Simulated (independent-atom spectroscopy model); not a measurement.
# X-ray reflectivity of CuO / NiO / TiO₂ / Hf / SiO₂

Calculated: specular X-ray reflectivity by Parratt recursion with Névot-Croce roughness and Henke factors; no beam divergence or background; θ is the grazing angle of incidence, not 2θ. Photon energy 17479.3 eV; layers from the top.

| layer | density (g/cm³) | thickness (nm) | roughness of its top (nm) |
| --- | --- | --- | --- |
| CuO | 6.13 | 15.6 | 0.9 |
| NiO | 6.54 | 2.2 | 0.25 |
| TiO₂ | 3.67 | 6.31 | 0.73 |
| Hf | 12.96 | 35.9 | 0.98 |
| SiO₂ | 2.2 | substrate | 0.75 |

| θ (°) | log₁₀ R |
| --- | --- |
| 0.06 | -0.01 |
| 0.07 | -0.02 |
| 0.08 | -0.02 |
| 0.09 | -0.02 |
| 0.1 | -0.03 |
| 0.11 | -0.03 |
| 0.12 | -0.04 |
| 0.13 | -0.04 |
| 0.14 | -0.06 |
| 0.15 | -0.09 |
| 0.16 | -0.22 |
| 0.17 | -0.69 |
| 0.18 | -0.19 |
| 0.19 | -0.27 |
| 0.2 | -0.55 |
| 0.21 | -0.57 |
| 0.22 | -0.52 |
| 0.23 | -0.58 |
| 0.24 | -0.90 |
| 0.25 | -1.14 |
| 0.26 | -1.67 |
| 0.27 | -2.22 |
| 0.28 | -1.87 |
| 0.29 | -1.41 |
| 0.3 | -1.61 |
| 0.31 | -2.10 |
| 0.32 | -1.94 |
| 0.33 | -2.50 |
| 0.34 | -2.84 |
| 0.35 | -2.55 |
| 0.36 | -3.31 |
| 0.37 | -2.37 |
| 0.38 | -2.35 |
| 0.39 | -3.29 |
| 0.4 | -3.39 |
| 0.41 | -3.70 |
| 0.42 | -3.16 |
| 0.43 | -2.45 |
| 0.44 | -2.51 |
| 0.45 | -3.12 |
| 0.46 | -2.97 |
| 0.47 | -2.80 |
| 0.48 | -3.09 |
| 0.49 | -3.41 |
| 0.5 | -3.92 |
| 0.51 | -3.63 |
| 0.52 | -2.95 |
| 0.53 | -2.91 |
| 0.54 | -3.43 |
| 0.55 | -3.95 |

The reflectivity stays below one half from 0.2° on. Away from its ends the grid shows 9 minima deeper than 0.02 in log₁₀ R, and log₁₀ R is -4.0 at 0.55°. Above the critical angle this step would barely resolve the fastest fringes.
